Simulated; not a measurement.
**Relaxing MoPdPt**

These are results of DFT PBE, scalar-relativistic, plane waves, PAW, not measurements. (420 eV cutoff, 10×10×8 k-mesh, Gaussian smearing of 0.10 eV, no spin polarisation)

What was changed: 2 of 4 Pt sites taken by Pd, cell and atoms relaxed.

Spin–orbit coupling is left out, which can shift energies with elements as heavy as these.

Command:

```bash
dft run input.yaml --threads 1 --pin off --max-ram 2560MiB --backend cpu --events-out ev --progress --plain --runs-dir out
```

Input:

```yaml
crystal:
  lattice:
    - [1.3852245816, 1.9859915198, -4.1579250982]
    - [1.3852245816, 1.9859915198, 4.1579250982]
    - [2.7704491633, -3.9719830396, 0.0]
  atoms:
    - { symbol: Mo, position: [0.0, 0.0, 1.0] }
    - { symbol: Mo, position: [0.5, 0.5, 0.5] }
    - { symbol: Pd, position: [0.664174132, 0.335825868, 0.0] }
    - { symbol: Pt, position: [0.164174132, 0.835825868, 0.5] }
    - { symbol: Pd, position: [0.335825868, 0.664174132, 0.0] }
    - { symbol: Pt, position: [0.835825868, 0.164174132, 0.5] }
basis:
  ecutwfc: 420
kpoints:
  mp_grid: { grid: [10, 10, 8] }
hamiltonian:
  xc: pbe
scf:
  occupations: { method: gaussian, width: 0.1 }
output:
  forces: true
  stress: true
  eigenvalues: true
relax:
  adjacent_minimum: "off"
  f_tol: 0.015
  max_steps: 60
  cell: { stress_tol: 0.15 }
```

F is the free energy. Steps run on the plane waves of an earlier cell, but the last one, and at times one on the way, on a freshly chosen basis, so a repeated geometry can differ a little in energy.

Steps:

```
step F − F(1) (eV) largest force component (eV/Å) V (Å³/atom) P (GPa)
   1         0.0000                           0.010       15.252    -0.05
   2        -0.0006                           0.011       15.242     0.14
   3        -0.0007                           0.002       15.254    -0.06
   4        -0.0007                           0.002       15.254    -0.06
```

Relaxed structure:

```cif
data_structure
_symmetry_space_group_name_H-M 'P 1'
_symmetry_Int_Tables_number 1
_cell_length_a 4.8128
_cell_length_b 4.8128
_cell_length_c 4.8360
_cell_angle_alpha 99.858
_cell_angle_beta 99.858
_cell_angle_gamma 119.652
_cell_volume 91.52
loop_
_atom_site_label
_atom_site_type_symbol
_atom_site_fract_x
_atom_site_fract_y
_atom_site_fract_z
_atom_site_occupancy
Mo1 Mo 0.00000 0.00000 0.00000 1
Mo2 Mo 0.50000 0.50000 0.50000 1
Pd1 Pd 0.66415 0.33585 0.00000 1
Pt1 Pt 0.16407 0.83593 0.50000 1
Pd2 Pd 0.33585 0.66415 0.00000 1
Pt2 Pt 0.83593 0.16407 0.50000 1
```

It takes space group C2/m (No. 12, monoclinic). Conventional cell: a = 4.838 Å, b = 8.321 Å, c = 4.836 Å, α = 90.00°, β = 109.92°, γ = 90.00°. Mo (site symmetry 2/m) is surrounded by 4 Pt at 2.78 Å and 2 Mo at 2.78 Å and 6 Pd at 2.78 to 2.79 Å. Mo (site symmetry 2/m) has 4 Pd at 2.78 Å and 2 Mo at 2.78 Å and 6 Pt at 2.78 to 2.80 Å as nearest neighbours. Pd (site symmetry 2) has 3 Pd at 2.73 to 2.81 Å and 5 Mo at 2.78 to 2.79 Å and 4 Pt at 2.78 to 2.81 Å as nearest neighbours. Pt (site symmetry 2) has 3 Pt at 2.73 to 2.81 Å and 5 Mo at 2.78 to 2.80 Å and 4 Pd at 2.78 to 2.81 Å as nearest neighbours.

The run converged. Time: 120 s on 1 thread of Intel(R) Xeon(R) 6975P-C (Granite Rapids), on a shared host, peak memory 1.1 GiB.